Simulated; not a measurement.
Mg2TeS in space group R3m (No. 160; Mg on 3a, Mg on 3a, Te on 3a, S on 3a) at seven volumes, DFT-LDA with PAW potentials, shape and atoms relaxed at each. One row is withheld.

| V (Å³/atom) | P (GPa) | gap on the k-mesh (eV) |
|---|---|---|
| 24.281 | 5.32 | 1.51 |
| 25.081 | 3.27 | 1.47 |
| 25.882 | 1.51 | 1.43 |
| 26.682 | 0.00 | 1.38 |
| 27.483 | -1.30 | 1.34 |
| 28.283 | ? | ? |
| 29.084 | -3.38 | 1.25 |

Question: Fit the shown pressures and predict the withheld one.

Answer: P = (3/2)B₀(x^(7/2) − x^(5/2))[1 + (3/4)(B′ − 4)(x − 1)] with x = (V₀/V)^(2/3). Least squares on the six rows gives V₀ = 26.682 Å³/atom, B₀ = 46.6 GPa, B′ = 4.03. At V = 28.283, x = 0.9619 and P = -2.41 GPa. The run itself gave -2.42 GPa.

Question: Do the same for the gap.

Answer: A parabola in y = ln(V/V₀) gives E_g = 1.38 + (-1.5)y + (-1)y² eV; at y = 0.0583 that is 1.29 eV. The run gave 1.29 eV.

The workflow started from a Materials Project entry (that database holds measured and hypothetical structures alike); the Crystallography Open Database copy checked does not list it. Whether it is the stable phase at ambient conditions was not checked. The LDA relaxation kept the symmetry of its start; of distortions, only those at the zone centre were tested. Spin–orbit coupling is left out wherever it is not named.

Potentials: the later of the program's two PAW sets.
